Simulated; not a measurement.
An input:

Input:
```yaml
crystal:
  lattice:
    - [3.4938893523, 0.0, 0.0]
    - [-1.7469446762, 3.0257969371, 0.0]
    - [0.0, 0.0, 5.4441244997]
  atoms:
    - { symbol: Lu, position: [0.3333333333, 0.6666666667, 0.75] }
    - { symbol: Lu, position: [0.6666666667, 0.3333333333, 0.25] }
kpoints:
  mp_grid: { grid: [13, 13, 8] }
hamiltonian:
  xc: r2scan
  dispersion: d4
  pseudopotentials: { kind: paw }
scf:
  occupations: { method: gaussian, width: 0.1 }
relax:
  f_tol: 0.002
  max_steps: 60
  cell: { stress_tol: 0.008 }
output: { eigenvalues: true }
```

How many symmetry operations and irreducible k-points will the run report?

24 operations, 105 of 1352 k-points.

With a cutoff of 500 eV, how many plane waves at Γ?

1459.

It took around 90 core-seconds (rough) on shared server cores.

Space group P6_3/mmc (hcp (Mg type)). The cell was relaxed with r²SCAN+D4 under the symmetry of its start. The pairwise dispersion correction was not fitted to metals. Spin–orbit coupling is left out wherever it is not named.

Potentials: the later of the program's two PAW sets.

The program is a plane-wave DFT code.
